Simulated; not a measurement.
ZnNi2O5 and its competing phases

Computed with DFT PBE, scalar-relativistic, plane waves, PAW. All cells share a 420 eV cutoff and Γ-centred k meshes spaced about 0.3 Å⁻¹ or finer (0.25 for metals, 2π included). Cells run with spin keep no moment; the others have no spin polarisation.

Formation energies are uncorrected and refer to the elements' standard structures at the same level (O₂ as a molecule).

These are static total energies at zero pressure. No dispersion correction is applied, so the spacing and binding between layers, chains or molecules are poorly described (NiO2 R-3m). In such compounds of Ni a zero gap at this level may well be an artefact, since no Hubbard U is applied. 

The competitors are the elements and 16 reference phases of this chemical system (from databases or known types, among them Ni3O2, Ni3O4, Ni5O6, NiO, NiO2, Zn11Ni2, Zn22Ni3, Zn2NiO3), relaxed at the same level; other known phases may be missing.

The candidate was reached from: a cell proposed by chemical analogy.

```xyz
16
Lattice="1.8540 -4.7380 0.0000 1.8540 4.7380 0.0000 0.0000 0.0000 9.6844" Properties=species:S:1:pos:R:3 pbc="T T T"
Zn    1.8540    2.8562    2.4211
Zn    1.8540   -2.8562    7.2633
Ni    1.8540   -3.4420    0.5567
Ni    1.8540   -3.4420    4.2856
Ni    1.8540    3.4420    9.1278
Ni    1.8540    3.4420    5.3989
O     1.8540    4.2977    1.0718
O     1.8540    4.2977    3.7704
O     1.8540    1.7866    4.3408
O     1.8540    1.7866    0.5014
O     1.8540   -4.2977    8.6126
O     1.8540   -4.2977    5.9140
O     1.8540   -1.7866    9.1830
O     1.8540   -1.7866    5.3436
O     1.8540    2.6803    7.2633
O     1.8540   -2.6803    2.4211
```

Task: Into what would it decompose?

Result: Its formation energy is -0.745 eV/atom. The lowest competing mixture at this composition is this:

```
phase       space group  source  share of atoms  ΔE_f (eV/atom)
 NiO2    R-3m (No. 166)     COD          0.7500          -0.703
  ZnO  P6_3mc (No. 186)     COD          0.2500          -1.424
```

The mixture lies at -0.883 eV/atom, and the candidate lies 138 meV/atom above it. The candidate matches no cell in the subsets of the Crystallography Open Database and the Materials Project at hand. It is metastable at best. Phonons aren't part of this comparison.
